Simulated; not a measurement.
## Acoustic Bragg mirrors: impedance contrast

Candidates compared on computed values. An acoustic mirror alternates quarter-wave layers of high and low impedance; the larger the ratio, the fewer layers.

The yardstick is bcc W. Each row is paired with the reference. Frequency 5 GHz, 2 pairs, polycrystalline averages.

Methods, by column: density: r²SCAN, relaxed cell; longitudinal speed: r²SCAN, elastic tensor, Hill average.

Model: Z = ρ v_l; layer = v_l/4f; ratio = larger Z over smaller Z; isolation ≈ 20 × 2 × log₁₀(ratio), up to a constant set by the substrate.

```tsv
crystal	density (g/cm³)	v_l (km/s)	impedance (MRayl)	quarter wave (nm)	impedance ratio	isolation (dB)
Nb3Sn (Pm-3n)	8.85	5.02	44.43	251	2.282	14
BN (wurtzite)	3.49	16.33	56.99	817	1.779	10
ZnSnN2 (Pna2₁)	6.54	6.12	40.02	306	2.533	16
6H-GaN	6.11	7.54	46.07	377	2.201	14
4H-AlN	3.27	10.90	35.64	545	2.845	18
bcc W, reference	19.20	5.28	101.38	264	1.000	0
```

Model phases, started by placing the elements on a structure type or from a typed cell, with no claim that they are known: 6H-GaN; 4H-AlN. Runs started from generated or typed cells of the structure named: BN; bcc W. Over 15 meV/atom above the lowest phase of their formula at hand: BN (79 meV/atom, r²SCAN, against a layered phase and without a dispersion term, so the true difference may be quite different). Spin–orbit coupling is left out unless named.

Worked for ZnSnN2:

- Z = 6.54 × 6.12 = 40.02 MRayl
- quarter wave: 6.12 km/s/(4 × 5 GHz) = 306 nm
- impedance ratio: larger of 40.02/101.38 and its inverse = 2.533
- isolation: 20 × 2 × log₁₀(2.533) = 16 dB

Ranking by impedance ratio, highest first: 4H-AlN (2.845 ± 0.090), ZnSnN2 (2.533 ± 0.080), Nb3Sn (2.282 ± 0.072) ≈ 6H-GaN (2.201 ± 0.070), BN (1.779 ± 0.056). The ± follows from allowances picked for this note (density 1 %, longitudinal speed 3 %), carried to first order and added in quadrature, each row's own inputs moving alone; ≈ joins neighbours closer than their two ± added in quadrature.

Sputtered films are textured or amorphous and softer than these crystals; shear waves need a mirror of their own. Where several phases of a formula are at hand, those over 0.1 eV/atom above the lowest were not drawn (by r²SCAN where it compared them, else by the largest value; a layered or molecular lowest phase counts only with a dispersion term); other phases could lie lower still. Rows are a sample by related chemistry or structure, familiar materials first, kept where one row at least reaches a ratio of 2.5. Limits of the draw: impedance over 8 MRayl; for moduli and speeds, an anisotropy index under 2.5, no layered crystals; no unfamiliar magnets, and cubic perovskites only if shown or known to be stable. As a rule kept out of such tables: 4f compounds, open-shell compounds run without a Hubbard term, cells found unstable in the tests at hand, cells close to a higher symmetry, and runs set to a pressure or over 12 % in volume from the crystal's fullest run.
